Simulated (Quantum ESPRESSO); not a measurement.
## Calculated data, AlSi$_{2}$Ge$_{4}$N (made-up cell)

Computed with Quantum ESPRESSO 7.5. Calculation on a made-up crystal cell, not a measurement: periodic Kohn-Sham density functional theory in plane waves with PseudoDojo standard norm-conserving scalar-relativistic pseudopotentials, each functional with its own files (v0.5 for PBE, v0.4.1 for LDA and PBEsol), no spin polarisation, no spin-orbit coupling, atoms not relaxed, stress positive in tension, energies less a fixed whole-eV offset for each atom's element; levels are Kohn-Sham levels at fractions of this cell's reciprocal vectors, counted from the reference band (half the neutral cell's valence electrons, rounded up) at Gamma; error bars cover cutoff and k-mesh only, not smearing or the files; added strain carries the atoms with the cell, and shear is the tensor component; each bar is the largest change over components, and at least 0.002 eV, 0.002 eV per angstrom or 0.02 GPa; energies are for the whole cell, and the offsets were chosen from early runs and are not element reference energies.

Settings shared by all entries: lattice type zincblende/diamond; functional pbe; cutoff 1143 eV; fermi dirac smearing 0.1 eV; scf tolerance 1e-07 eV; electrons removed 0; k mesh 6 x 6 x 6, shifted by half a step.

(1) 
```xyz
8
Lattice="5.7179 0.0558 -0.0178 0.0558 5.9246 0.0051 -0.0178 0.0051 5.8219" Properties=species:S:1:pos:R:3 formula=AlSi2Ge4N free_energy_less_offsets=3.112 smearing_term_minus_ts=-0.0693 scf_iterations=12 pressure=-8.245 stress_xx=7.607 stress_yy=9.153 stress_zz=7.975 stress_yz=0.2673 stress_xz=-0.4407 stress_xy=1.567 error_bar_energy=0.002336 error_bar_stress=0.02 error_bar_force=0.005862 error_bars_from=tighter_rerun_of_a_related_cell
Ge     0.0417    -0.0357    -0.0226
Ge    -0.0071     2.9407     2.9389
Ge     2.9094     0.0007     2.8884
Al     2.9150     3.0430    -0.1507
Ge     1.5478     1.5868     1.3965
Si     1.4566     4.4870     4.3875
N      4.2020     1.5414     4.3133
Si     4.1900     4.5308     1.4459
```

Units: free_energy_less_offsets, smearing_term_minus_ts, error_bar_energy in eV; pressure, stress_xx, stress_yy, stress_zz, stress_yz, stress_xz, stress_xy, error_bar_stress in GPa; error_bar_force in eV/Å.

Atoms:
```
atoms element  atom site  atom energy offset (eV)
           Ge          1                    -2430
           Ge          2                    -2430
           Ge          3                    -2430
           Al          4                      -64
           Ge          5                    -2430
           Si          6                     -115
            N          7                     -283
           Si          8                     -115
```

Forces:
```
site  x (eV/Å)  y (eV/Å)  z (eV/Å)
   1   -0.9647    0.8007    0.1949
   2   -0.7581   -0.1664    0.2765
   3   -0.3053     1.289     1.151
   4     1.171    -1.276    -0.448
   5   -0.4141   -0.3744    0.1287
   6   -0.2386     0.115   -0.8955
   7    0.1862     0.225   0.08703
   8     1.324   -0.6125   -0.4941
```

(2) 
```xyz
8
Lattice="5.7179 0.0558 -0.0178 0.0558 5.9246 0.0051 -0.0178 0.0051 5.8219" Properties=species:S:1:pos:R:3 formula=AlSi2Ge4N free_energy_less_offsets=3.109 smearing_term_minus_ts=-0.06894 scf_iterations=12 pressure=-8.253 stress_xx=7.62 stress_yy=9.157 stress_zz=7.98 stress_yz=0.1845 stress_xz=-0.4433 stress_xy=1.562 error_bar_energy=0.002336 error_bar_stress=0.02 error_bar_force=0.005862 error_bars_from=tighter_rerun_of_this_cell
Ge     0.0417    -0.0357    -0.0226
Ge    -0.0071     2.9407     2.9389
Ge     2.9094     0.0007     2.8884
Al     2.9150     3.0430    -0.1507
Ge     1.5478     1.5868     1.3965
Si     1.4566     4.4870     4.3875
N      4.2185     1.5414     4.3133
Si     4.1900     4.5308     1.4459
```

Units: free_energy_less_offsets, smearing_term_minus_ts, error_bar_energy in eV; pressure, stress_xx, stress_yy, stress_zz, stress_yz, stress_xz, stress_xy, error_bar_stress in GPa; error_bar_force in eV/Å.

Atoms:
```
atoms element  atom site  atom energy offset (eV)
           Ge          1                    -2430
           Ge          2                    -2430
           Ge          3                    -2430
           Al          4                      -64
           Ge          5                    -2430
           Si          6                     -115
            N          7                     -283
           Si          8                     -115
```

Forces:
```
site  x (eV/Å)  y (eV/Å)  z (eV/Å)
   1   -0.9632    0.8159    0.1788
   2    -0.755   -0.1845    0.2908
   3   -0.2979     1.273     1.135
   4     1.178    -1.264   -0.4347
   5   -0.4047   -0.3726    0.1278
   6   -0.2279    0.1127   -0.8956
   7    0.1583    0.2311   0.09051
   8     1.313   -0.6115   -0.4924
```
